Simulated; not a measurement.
Li2Se (anti-fluorite, Fm-3m) under volume change, LDA in a plane-wave PAW code, scaled uniformly.

| V (Å³/atom) | E − E(relaxed) (meV/atom) | P (GPa) | gap on the k-mesh (eV) |
|---|---|---|---|
| 15.174 | 19.0 | 4.38 | 2.64 |
| 15.674 | 8.0 | 2.70 | 2.68 |
| 16.174 | 1.9 | 1.25 | 2.71 |
| 16.674 | 0.0 | 0.01 | 2.74 |
| 17.175 | 1.7 | -1.07 | 2.77 |
| 17.675 | 6.5 | -1.99 | 2.80 |
| 18.175 | 14.0 | -2.80 | 2.82 |

Question: What does a third-order Birch–Murnaghan fit give for V₀, B₀ and B′?

Answer: V₀ = 16.68 Å³/atom, B₀ = 38.5 GPa, B′ = 3.9.

Question: How does the gap respond to pressure near equilibrium?

Answer: dE_g/d ln V ≈ 1.0 eV, so dE_g/dP = −(dE_g/d ln V)/B₀ ≈ -26 meV/GPa (for the gap sampled on this mesh).

Symmetry was held in the LDA relaxation. Scalar-relativistic: spin–orbit coupling is off unless named, which matters more the heavier the elements.

Potentials: the later of the program's two PAW sets.
